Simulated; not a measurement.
hypothetical HfO$_{2}$ (CdI2 type)

```
HfO2
1.0
    3.25203     0.00000     0.00000
   -1.62602     2.81634     0.00000
    0.00000     0.00000     5.64833
Hf O
1 2
Direct
  0.00000   0.00000   0.00000
  0.33333   0.66667   0.17172
  0.66667   0.33333   0.82828
```

The slice is a (0001) plane (indices of the conventional cell) through the point (0.000, 0.000, 0.000) (fractional), spanned by u = [110] and v = [1 -1 0] in vectors of this cell: u (3.25 Å) and v (5.63 Å, at 90° to u). It covers one period; positions are fractions (u, v).

Calculation: PBE (plane waves to 420 eV, PAW, scalar-relativistic). k mesh 12×12×6. Near the nuclei the fields are pseudised (PAW); where an atom keeps semicore shells as valence, they peak there. HfO2 is run without spin polarisation. HfO2 was placed on the CdI2 prototype; in this space group it isn't among the measured cells at hand, so it is a hypothetical phase, unless it forms under other conditions; the measured ambient cells at hand have space group No. 14 or 225. HfO2 was relaxed with its symmetry unable to fall. Spin-orbit coupling is left out, though Hf is heavy.

Three fields on this plane, each scaled to ten steps between its own extremes (0 low, 9 high; the total valence density on a logarithmic scale, the potential cut 8 eV below its top; x marks points blanked near nuclei; v = 0 in the bottom row):

Map A
```
|xxxxx1011101xxxx|
|xxxx401343104xxx|
|xxxx103676301xxx|
|xx4101589851014x|
|1100026999620001|
|0000025787520000|
|4421012444210124|
|8752000000000257|
|9962000111000269|
|9851014xxx410158|
|76301xxxxxxx1036|
|43104xxxxxxx4013|
|1101xxxxxxxxx101|
|0001xxxxxxxxx100|
|1101xxxxxxxxx101|
|43104xxxxxxx4013|
|76301xxxxxxx1036|
|9851014xxx410158|
|9962000111000269|
|8752000000000257|
|4421012444210124|
|0000025787520000|
|1100026999620001|
|xx4101589851014x|
|xxxx103676301xxx|
|xxxx401343104xxx|
|xxxxx1011101xxxx|
|xxxxx1000001xxxx|
```

Map B
```
|xxxxx0389730xxxx|
|xxxx005898500xxx|
|xxxx026999620xxx|
|xx0005899985000x|
|0001579999975100|
|2346899999998643|
|7888988878889888|
|9999864323468999|
|9997510000015799|
|9985000xxx000589|
|99620xxxxxxx0269|
|98500xxxxxxx0058|
|9830xxxxxxxxx037|
|9730xxxxxxxxx037|
|9730xxxxxxxxx038|
|98500xxxxxxx0058|
|99620xxxxxxx0269|
|9985000xxx000589|
|9997510000015799|
|9999864323468999|
|7888988878889888|
|2346899999998643|
|0001579999975100|
|xx0005899985000x|
|xxxx026999620xxx|
|xxxx005898500xxx|
|xxxxx0379830xxxx|
|xxxxx0379730xxxx|
```

Map C
```
|xxxxx5100015xxxx|
|xxxx941111149xxx|
|xxxx622222226xxx|
|xx9622233322269x|
|6531112333211135|
|2210002232200012|
|2210001222100012|
|3220001222100022|
|3321113565311123|
|3322269xxx962223|
|22226xxxxxxx6222|
|11149xxxxxxx9411|
|0015xxxxxxxxx510|
|0015xxxxxxxxx510|
|0015xxxxxxxxx510|
|11149xxxxxxx9411|
|22226xxxxxxx6222|
|3322269xxx962223|
|3321113565311123|
|3220001222100022|
|2210001222100012|
|2210002232200012|
|6531112333211135|
|xx9622233322269x|
|xxxx622222226xxx|
|xxxx941111149xxx|
|xxxxx5100015xxxx|
|xxxxx5100015xxxx|
```

Assign the maps to these fields: electron localisation function (ELF); valence electron density; electrostatic potential energy of an electron, from the cell's mean.

A is the electron localisation function (ELF); B is the electrostatic potential energy of an electron, from the cell's mean; C is the valence electron density.
